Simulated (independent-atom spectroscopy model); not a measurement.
## X-ray reflectivity of Nb₂O₅ / Si

Model calculation of the specular X-ray reflectivity by Parratt recursion with Névot-Croce roughness and Henke factors; no beam divergence or background; θ is the grazing angle of incidence, not 2θ. Photon energy 8047.8 eV; layers from the top.

```
layer  density (g/cm³)  thickness (nm)  roughness of its top (nm)
Nb₂O₅             4.26            1.84                       0.49
   Si             2.33       substrate                       0.53
```

```
θ (°)  log₁₀ R
  0.1    -0.01
 0.15    -0.02
  0.2    -0.05
 0.25    -0.79
  0.3    -1.27
 0.35    -1.58
  0.4    -1.82
 0.45    -2.01
  0.5    -2.17
 0.55    -2.31
  0.6    -2.45
 0.65    -2.57
  0.7    -2.68
 0.75    -2.79
  0.8    -2.89
 0.85    -2.99
  0.9    -3.09
 0.95    -3.19
    1    -3.29
 1.05    -3.39
  1.1    -3.48
 1.15    -3.58
  1.2    -3.68
 1.25    -3.78
  1.3    -3.88
 1.35    -3.98
  1.4    -4.08
 1.45    -4.19
  1.5    -4.30
 1.55    -4.40
  1.6    -4.52
 1.65    -4.63
  1.7    -4.74
 1.75    -4.86
  1.8    -4.98
 1.85    -5.11
  1.9    -5.23
 1.95    -5.36
    2    -5.49
 2.05    -5.62
```

The reflectivity stays below one half from 0.25° on. Away from its ends the grid shows no minima deeper than 0.02 in log₁₀ R, and log₁₀ R is -5.6 at 2.05°.
